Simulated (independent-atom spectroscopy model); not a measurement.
# Angle-resolved photoemission from 0.53 nm ZnO on SiC

Calculated: angle-resolved photoelectron peak ratio of a uniform film on a substrate, with effective attenuation lengths from TPP-2M inelastic mean free paths (nominal band gaps) corrected for elastic scattering by the single-scattering albedo, Dirac-Hartree-Slater cross sections, magic-angle geometry in the dipole approximation. Angles are from the surface normal. Film ZnO (5.1 g/cm³) on SiC (3.21 g/cm³), photon energy 1486.7 eV, peaks Zn 2p3/2 (film) and C 1s (substrate).

Attenuation lengths: 0.917 nm for the film peak in the film, 1.99 nm for the substrate peak in the film and 2.32 nm in the substrate.

The ratio is R = R∞·[1 − exp(−d/(L_f cos θ))]/exp(−d/(L_s cos θ)), with L_f and L_s the first two lengths and R∞ = 5.906 the ratio of the bulk signals, which holds the third.

| emission angle (°) | film/substrate ratio |
| --- | --- |
| 0 | 3.38 |
| 10 | 3.44 |
| 20 | 3.60 |
| 30 | 3.91 |
| 40 | 4.43 |
| 45 | 4.80 |
| 50 | 5.30 |
| 55 | 5.96 |
